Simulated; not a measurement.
**ThMn3 (AuCu3-type structure)**

Method: PBE, scalar-relativistic; collinear spin; PAW, 420 eV, Γ-centred 8×8×8 mesh, 0.05 eV Gaussian smearing; PAW files: the program's generated set soft_2.

```cif
data_structure
_symmetry_space_group_name_H-M 'P 1'
_symmetry_Int_Tables_number 1
_cell_length_a 4.1186
_cell_length_b 4.1186
_cell_length_c 4.1186
_cell_angle_alpha 90.000
_cell_angle_beta 90.000
_cell_angle_gamma 90.000
_cell_volume 69.86
loop_
_atom_site_label
_atom_site_type_symbol
_atom_site_fract_x
_atom_site_fract_y
_atom_site_fract_z
_atom_site_occupancy
Th1 Th 0.00000 0.00000 0.00000 1
Mn1 Mn 0.00000 0.50000 0.50000 1
Mn2 Mn 0.50000 0.50000 0.00000 1
Mn3 Mn 0.50000 0.00000 0.50000 1
```

The start was a prototype's sites filled with these elements, not a measured cell.

The geometry is fixed. Moments are started on Mn in several ways. Signs follow the order of those atoms. q is the propagation vector of an order in a doubled cell, in units of this cell's reciprocal vectors; doubled cells take an equivalent mesh or are counted from a ferromagnetic run in the same cell, unless said otherwise. Energies count from the first row, the state in which the cell was relaxed.

The starts:
- ferromagnetic
- no spin polarisation
- ferrimagnetic in the cell, signs ++-
- antiparallel, q = (0, 0, 1/2), signs +++---
- antiparallel, q = (0, 1/2, 1/2), signs +++---
- antiparallel, q = (1/2, 1/2, 1/2), signs +++---
- small parallel moments

Question: Which start ends lowest, and how far above it lies the solution without spin polarisation?

Answer: Lowest, alike within 0.5 meV/atom: ferromagnetic; small parallel moments (which grew into the full parallel moments). Without spin polarisation the energy is 587 meV/atom higher.

```tsv
start	largest typed moment (μB)	ΔE (meV/atom)	gap on the mesh (eV)	P (GPa)	final spin moments (μB)
ferromagnetic	3.35	0.0	metal	0.0	Th -0.15; Mn 3.01
no spin polarisation	0.00	586.6	metal	-14.5	none
ferrimagnetic in the cell, signs ++-	3.50	144.1	metal	-0.1	Mn 2.81, -2.86
antiparallel, q = (0, 0, 1/2), signs +++---	3.50	93.9	metal	0.0	Th -0.09, 0.09; Mn 2.95, 2.65, -2.95, -2.65
antiparallel, q = (0, 1/2, 1/2), signs +++---	3.50	87.6	metal	-0.1	Mn 2.84, 2.93, -2.84, -2.93
antiparallel, q = (1/2, 1/2, 1/2), signs +++---	3.50	108.8	metal	-1.8	Mn 2.79, -2.79
small parallel moments	0.50	0.0	metal	0.0	Th -0.15; Mn 3.01
```

The program noted a lower state or an instability beside: ferrimagnetic in the cell, signs ++-; antiparallel, q = (0, 0, 1/2), signs +++---; antiparallel, q = (0, 1/2, 1/2), signs +++---; antiparallel, q = (1/2, 1/2, 1/2), signs +++---. The lower rows of the table may be what it saw.

The atoms aren't at rest in: antiparallel, q = (0, 0, 1/2), signs +++--- (forces up to 0.33 eV/Å), so relaxing would lower that row.

The cell was relaxed in the state of the first row, and its shape doesn't suit: antiparallel, q = (0, 0, 1/2), signs +++--- (uneven stress of 3.1 GPa); antiparallel, q = (0, 1/2, 1/2), signs +++--- (uneven stress of 2.3 GPa); antiparallel, q = (1/2, 1/2, 1/2), signs +++--- (uneven stress of 2.3 GPa).

Without spin polarisation the pressure is 14.5 GPa lower than in the lowest state, so the magnetic solution wants the larger cell.

Only orders that fit these small cells were tried, so the real crystal's order may be another.

Spin–orbit coupling, which matters for such heavy elements, is left out. Site moments are of spin, integrated over atomic spheres.

The open shells may stand above their lowest state.

Run times: 8 of the runs behind this (inputs of 4 to 8 atoms) took 2.2 to 68 s of wall time each (median 22 s), on 2 threads (processor not recorded). The program was a development build.
